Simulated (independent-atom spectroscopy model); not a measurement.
Simulated ion backscattering from a thin film (Rutherford cross sections with L'Ecuyer screening, mean atomic weights, no energy loss or resonances); ideal resolution, and atoms about as light as the ion give no peak. Conditions: 2 MeV ⁷Li ions, scattering angle 160°.

Question: Which composition gives this spectrum?

```
energy (keV)  relative intensity
        1577                66.8
        1656               100.0
```

In this model the signal per atom, relative to the largest, is 0.668 for the peak at 1577, 1.00 for the peak at 1656.

A. Nd₃In
B. Nd₂In
C. NdIn
D. Nd₃In₅

Answer: C. Assignments: 1577 In, 1656 Nd. Intensity over signal per atom gives In 66.8/0.668 ≈ 100, Nd 100.0/1.00 ≈ 100, in the ratio 1 : 1.
